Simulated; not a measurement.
RuS2: field gradients at two levels of theory

Cell: a structure deposited in the COD, ions relaxed with PBE at fixed cell.

```cif
data_RuS2
_symmetry_space_group_name_H-M 'Pa-3'
_symmetry_Int_Tables_number 205
_cell_length_a 5.5700
_cell_length_b 5.5700
_cell_length_c 5.5700
_cell_angle_alpha 90.000
_cell_angle_beta 90.000
_cell_angle_gamma 90.000
loop_
_atom_site_label
_atom_site_type_symbol
_atom_site_symmetry_multiplicity
_atom_site_Wyckoff_symbol
_atom_site_fract_x
_atom_site_fract_y
_atom_site_fract_z
Ru Ru 4 a 0.0000 0.0000 0.0000
S S 8 c 0.6132 0.6132 0.6132
```

One atom of each set is listed.

First run. Computed with an electronic-structure code: DFT, PBE, plane waves and PAW, scalar-relativistic, collinear spin, 420 eV cutoff, Γ-centred 6×6×6 k-points, Fermi–Dirac smearing 0.05 eV. Start moments as typed (μB): 2 on each Ru, none on the rest.

```tsv
site	V_zz (10²¹ V/m²)	η
Ru	-4.80	0.00
S	14.50	0.00
```

Second run. The same atoms and settings, except that the functional is r2SCAN and the cutoff is 500 eV.

(1) Given the first result, estimate the second.

Results:

(1) 

| site | V_zz | η | change of V_zz |
| --- | --- | --- | --- |
| Ru | -4.61 | 0.00 | +0.19 |
| S | 15.55 | 0.00 | +1.05 |

The largest change of V_zz is on S, from 14.50 to 15.55. In per cent, |V_zz| changes by -4 on Ru, +7 on S (all sites that start above 0.5).

Without spin–orbit coupling (the program notes it for Ru) the gradients can shift by some per cent, and by up to a factor of two, as the program warns. With these PAW files V_zz is typically within 2 to 3 % of all-electron values, but misses above 10 % occur on Ru. The start moments die out, and the run ends without spin.
For the first run: At this cell the PBE pressure is 8 GPa, so with PBE the cell would grow if it were relaxed.
For the second run: At this cell the r2SCAN pressure is 7 GPa, so with r2SCAN the cell would grow if it were relaxed. The program didn't check the stability of this electronic state in full, so a lower one may lie near.

Of two timed runs behind this (inputs of 12 atoms), the shorter took 3.1 min of wall time and the longer 4 min, on one thread of Arm Neoverse V2. Launch command: `dft run input.yaml --threads 1 --pin off --max-ram 3072MiB --backend cpu --events-out ev --progress --plain --runs-dir out`. The hosts were shared, and the program was a development build.
